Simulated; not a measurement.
MnPt:
```
CELL_PARAMETERS angstrom
      4.00962     0.00000     0.00000
      0.00000     4.00962     0.00000
      0.00000     0.00000     3.66166
ATOMIC_POSITIONS crystal
  Mn 0.00000 0.00000 0.00000
  Mn 0.50000 0.50000 0.00000
  Pt 0.50000 0.00000 0.50000
  Pt 0.00000 0.50000 0.50000
```
The run is spin-polarised; directions of the spins, atom by atom: ↑ ↓ 0 0.

Relaxed with r²SCAN.

Task: Map the valence electron density (e/Å³), cut off at 6 on the plane through (0.000, 0.000, 0.000) spanned by u = [1, 0, 1] and v = [0, 1, 1] in lattice vectors, from plane-wave PAW r²SCAN.

Result: x is the fraction of u, y of v (the angle between them is 63°; rows are the nearest grid lines); atoms in the plane: Mn at (0.00, 0.00), Mn at (0.50, 0.50), Pt at (0.50, 0.00), Pt at (0.00, 0.50).
```
|@@@*.    .+@@@@@@+.    .*@@@|
|@@@%:    .-%@@@@@#:     :@@@|
|@@@%:     .=%@@@@#-.     -@@|
|.::.        .:=+=-.        .|
|              .....         |
|                            |
|                            |
|                        ..  |
|..         ..         ..:-:.|
|@%=.     .=@@@%-      .=@@@@|
|@@%-.    .+@@@@@-     .+@@@@|
|@@@#:     -@@@@@%:    .=@@@@|
|@@@@=.    :%@@@@@-     :#@@@|
|@@@@+.     -@@@@@+.    .-%@@|
|@@@@=.      -%@@@=.     .=%@|
|.:-:..         ..         ..|
|  ..                        |
|                            |
|                            |
|         .....              |
|.        .-=+=:.        .::.|
|@@-     .-#@@@@%=.     :%@@@|
|@@@:     :#@@@@@%-.    :%@@@|
|@@@*.    .+@@@@@@+.    .*@@@|
```
Scale: ten equal steps from 0.189 (start of ' ') to 6.00 (end of '@'), in the order ' .:-=+*#%@'; x runs from 0.000 to 1.00, y from 0.000 (bottom) to 1.00 (top).

The density is the valence pseudo-density with augmentation charge, so density and ELF within about 1 Å of a nucleus are not all-electron values.

Space group P4/mmm (L1₀ or tetragonal B2). The start of the workflow was typed in or built on a structure type; the Crystallography Open Database files this formula in space group No. 123, but the cells were not matched. Whether it is the stable phase at ambient conditions was not checked. Symmetry was held in the r²SCAN relaxation, as lowered by the spin order; its stability against distortions is not shown here. Magnetic state: antiferromagnetic, chosen from 5 collinear starts compared on coarse meshes (ties went to the first, and starts can fall back to one state), not a proven ground state. Other orbital occupations within this spin state were not tried. Spin–orbit coupling is left out wherever it is not named.

Potentials: the earlier of the program's two PAW sets. The files were generated under PBE; for other functionals the program regenerates the frozen cores, and for LDA and PBEsol the local potential too.
